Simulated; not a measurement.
Candidates compared on computed values. An acoustic mirror alternates quarter-wave layers of high and low impedance; the larger the ratio, the fewer layers.

The reference row is AlN. Each row is paired with the reference. Frequency 2 GHz, 3 pairs, polycrystalline averages.

Where the numbers come from: density: r²SCAN, relaxed cell; longitudinal speed: r²SCAN, elastic tensor, Hill average.

Runs started from generated or typed cells of the structure named: dhcp La; hcp Y; AlN. No claim is made that these are known or stable phases: GaAlN2 (P-4m2, tP4). Spin–orbit coupling is left out unless named.

```tsv
crystal	density (g/cm³)	v_l (km/s)
LiH (rock salt)	0.82	10.78
Li2S (anti-fluorite)	1.66	7.34
Li2O (anti-fluorite)	2.08	9.53
dhcp La	6.19	2.59
hcp Y	4.41	4.06
LiCl (rock salt)	2.11	5.63
AlN (wurtzite), reference	3.27	10.89
GaAlN2 (P-4m2, tP4)	4.75	8.77
LiF (rock salt)	2.71	7.55
```

Model: Z = ρ v_l; layer = v_l/4f; ratio = larger Z over smaller Z; isolation ≈ 20 × 3 × log₁₀(ratio), up to a constant set by the substrate.

**Question.** Compute impedance, quarter wave, impedance ratio and isolation for LiCl, showing the steps.

**Answer.** 
- Z = 2.11 × 5.63 = 11.88 MRayl
- quarter wave: 5.63 km/s/(4 × 2 GHz) = 704 nm
- impedance ratio: larger of 11.88/35.61 and its inverse = 2.997
- isolation: 20 × 3 × log₁₀(2.997) = 29 dB

**Question.** Rank all rows by impedance ratio, highest first.

**Answer.** The same steps for every row:

| crystal | impedance (MRayl) | quarter wave (nm) | impedance ratio | isolation (dB) |
|---|---|---|---|---|
| LiH (rock salt) | 8.84 | 1350 | 4.028 | 36 |
| Li2S (anti-fluorite) | 12.18 | 918 | 2.924 | 28 |
| Li2O (anti-fluorite) | 19.82 | 1190 | 1.797 | 15 |
| dhcp La | 16.03 | 324 | 2.221 | 21 |
| hcp Y | 17.90 | 508 | 1.989 | 18 |
| LiCl (rock salt) | 11.88 | 704 | 2.997 | 29 |
| AlN (wurtzite), reference | 35.61 | 1360 | 1.000 | 0 |
| GaAlN2 (P-4m2, tP4) | 41.66 | 1100 | 1.170 | 4 |
| LiF (rock salt) | 20.46 | 944 | 1.740 | 14 |

By impedance ratio (highest first): LiH (4.028 ± 0.13), LiCl (2.997 ± 0.095) ≈ Li2S (2.924 ± 0.092), dhcp La (2.221 ± 0.070), hcp Y (1.989 ± 0.063), Li2O (1.797 ± 0.057) ≈ LiF (1.740 ± 0.055), GaAlN2 (P-4m2, tP4) (1.170 ± 0.037). The ± follows from allowances picked for this note (density 1 %, longitudinal speed 3 %), carried to first order and added in quadrature, each row's own inputs moving alone; ≈ joins neighbours closer than their two ± added in quadrature.

Sputtered films are textured or amorphous and softer than these crystals; shear waves need a mirror of their own. Where several phases of a formula are at hand, those over 0.1 eV/atom above the lowest were not drawn (by r²SCAN where it compared them, else by the largest value; a layered or molecular lowest phase counts only with a dispersion term); other phases could lie lower still. Rows are a sample by related chemistry or structure, familiar materials first, kept where one row at least reaches a ratio of 2.5. Limits of the draw: impedance over 8 MRayl; for moduli and speeds, an anisotropy index under 2.5, no layered crystals; no unfamiliar magnets, and cubic perovskites only if shown or known to be stable. As a rule kept out of such tables: 4f compounds, open-shell compounds run without a Hubbard term, cells found unstable in the tests at hand, cells close to a higher symmetry, and runs set to a pressure or over 12 % in volume from the crystal's fullest run.
